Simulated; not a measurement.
TaNiTe₂ in space group Pmna (No. 53; Ta on 4e, Ni on 4h, Te on 4h, Te on 4g), PBE (plane waves, PAW), all energies at zero smearing, with the estimated change up to a 700 eV cutoff added, with one set of potentials and settings (totals compare only within such a set). Cell of 16 atoms (4 Ta, 4 Ni, 8 Te): -118933.703 eV.

```json
[
 {"element": "Ta", "reference phase": "Im-3m, 1 atoms in the cell", "E (eV/atom)": "-9932.2522"},
 {"element": "Ni", "reference phase": "Fm-3m, 1 atoms in the cell, spin-polarised", "E (eV/atom)": "-5839.7239"},
 {"element": "Te", "reference phase": "P3_221, 3 atoms in the cell", "E (eV/atom)": "-6979.9590"}
]
```

Formation energy per atom, worked out: (-118933.703 − 4×(-9932.2522) − 4×(-5839.7239) − 8×(-6979.9590))/16 = -0.383 eV/atom (-37 kJ per mol of atoms), at 0 K, without zero-point energy or fitted corrections.

The workflow started from a Materials Project entry (that database holds measured and hypothetical structures alike); the Crystallography Open Database copy checked does not list it. Whether it is the stable phase at ambient conditions was not checked. The PBE relaxation kept the symmetry of its start; whether a distortion lowers the energy is not shown. The run is not spin-polarised. A crystal of weakly bound layers computed without a dispersion correction: the cell and the soft elastic constants depend strongly on that. The references are the lowest solids computed at this level, not always the standard phases. Spin–orbit coupling is left out wherever it is not named.

Potentials: the later of the program's two PAW sets.
